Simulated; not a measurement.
## How far is this TeRh from the hull?

The calculation used DFT PBE, scalar-relativistic, plane waves, PAW. Settings: cutoff 420 eV, Γ-centred meshes spaced at most about 0.3 Å⁻¹, and about 0.25 Å⁻¹ or finer for metals (2π included), Gaussian smearing. No spin polarisation.

Formation energies are uncorrected and refer to the elements' standard structures at the same level.

Temperature and zero-point effects are left out. Spin–orbit coupling, which can matter for Te, is left out. The reference form of Te is held partly by dispersion forces, which this level lacks.

The competitors are the elements and 7 reference phases of this chemical system (from databases or known types: Te10Rh7, Te16Rh9, Te2Rh, Te2Rh3, Te4Rh3, Te8Rh3, TeRh), relaxed at the same level; other known phases may be missing.

The candidate was reached from: HgS type (F-43m).

```
CELL_PARAMETERS angstrom
0.00000 2.95879 2.95879
2.95879 0.00000 2.95879
2.95879 2.95879 0.00000
ATOMIC_POSITIONS crystal
Te 0.00000 0.00000 0.00000
Rh 0.75000 0.75000 0.75000
```

The lowest competing mixture at this composition:

| phase | space group | source | share of atoms | ΔE_f (eV/atom) |
| --- | --- | --- | --- | --- |
| Rh | - | element | 0.1250 | -0.0007 |
| Te4Rh3 | C2/m (No. 12) | Materials Project | 0.8750 | -0.367 |

The lowest database cell of Rh (-0.0007) lies slightly below the reference, hence the non-zero entry.

Task: What are the hull's energy here, the candidate's formation energy and its margin?

Result: The hull lies at -0.321 eV/atom, the weighted sum of the last column. The candidate has -0.055 eV/atom, which is 0.27 eV/atom above it. The candidate matches no cell in the subsets of the Crystallography Open Database and the Materials Project at hand. A phase this far over the hull is unlikely to be made. 
